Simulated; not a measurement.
Is this GeIrPt6 stable against decomposition?

The calculation used an electronic-structure code, DFT PBE, scalar-relativistic, plane waves, PAW. All cells share a 420 eV cutoff and Γ-centred k meshes spaced about 0.3 Å⁻¹ or finer (0.25 for metals, 2π included). No spin polarisation.

The zero of energy is the elements' standard structures at the same level; no fitted shifts are applied.

These are static total energies at zero pressure. These runs have no spin–orbit coupling, which can matter for Ir and Pt.

The competitors are the elements and 10 reference phases of this chemical system (from databases or known types, among them Ge2Pt, Ge2Pt3, Ge3Pt2, GePt, GePt2, GePt3, IrPt, IrPt3), relaxed at the same level; some compounds that the part of the Crystallography Open Database at hand lists aren't among them, so the margin is a lower bound.

The candidate was reached from: a cell proposed by chemical analogy.

```cif
data_structure
_symmetry_space_group_name_H-M 'Fm-3m'
_symmetry_Int_Tables_number 225
_cell_length_a 7.9111
_cell_length_b 7.9111
_cell_length_c 7.9111
_cell_angle_alpha 90.000
_cell_angle_beta 90.000
_cell_angle_gamma 90.000
_cell_volume 495.12
loop_
_atom_site_label
_atom_site_type_symbol
_atom_site_symmetry_multiplicity
_atom_site_Wyckoff_symbol
_atom_site_fract_x
_atom_site_fract_y
_atom_site_fract_z
_atom_site_occupancy
Ge1 Ge 4 a 0.00000 0.00000 0.00000 1
Ir1 Ir 4 b 0.50000 0.00000 0.00000 1
Pt1 Pt 24 d 0.00000 0.75000 0.75000 1
```

Q: Is it stable, and against what?

A: Not stable. Its formation energy is -0.092 eV/atom. The lowest competing mixture at this composition is this:

| phase | space group | source | share of atoms | ΔE_f (eV/atom) |
| --- | --- | --- | --- | --- |
| Ir | - | element | 0.1250 | 0.000 |
| Pt | - | element | 0.3750 | 0.000 |
| GePt3 | C2/m (No. 12) | Materials Project | 0.5000 | -0.317 |

The mixture lies at -0.159 eV/atom, and the candidate lies at least 67 meV/atom above it (66 meV/atom from unrounded values). Phonons aren't part of this comparison.
